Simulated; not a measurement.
Values for one crystal, relaxed and computed with an electronic-structure code at the PBE+D3(BJ) level (PAW); other levels are named.

```yaml
volume_per_atom: 11.11 Å³
band_gap: 4.84 eV (indirect)
Bulk modulus (Birch–Murnaghan fit): 16.1 GPa
conduction_band_minimum: at Γ
valence_band_maximum: at M
Pressure derivative B′: 10.5
Formation energy from the elements (no fitted shifts): -2.31 eV/atom
```

Question: Pick the material that matches.
A. B2O3, P-62c (O on 6h, B on 2d, B on 2b)
B. GaO, P6_3/mmc (Ga on 4f, O on 4f)
C. BAs, Pnma (B on 4c, As on 4c)
D. BP, Pnma (B on 4c, P on 4c)

Answer: A, B2O3, P-62c (O on 6h, B on 2d, B on 2b)

The start of the workflow was typed in or built on a structure type; neither database checked (COD, Materials Project) lists it. COD files the formula under space group No. 144, 152. Its standing as an ambient phase is unchecked. The PBE+D3(BJ) relaxation kept the symmetry of its start; its stability against distortions is not shown here. The references are the lowest solids computed at this level, not always the standard phases (solids in place of the gases).

Potentials: the earlier of the program's two PAW sets.
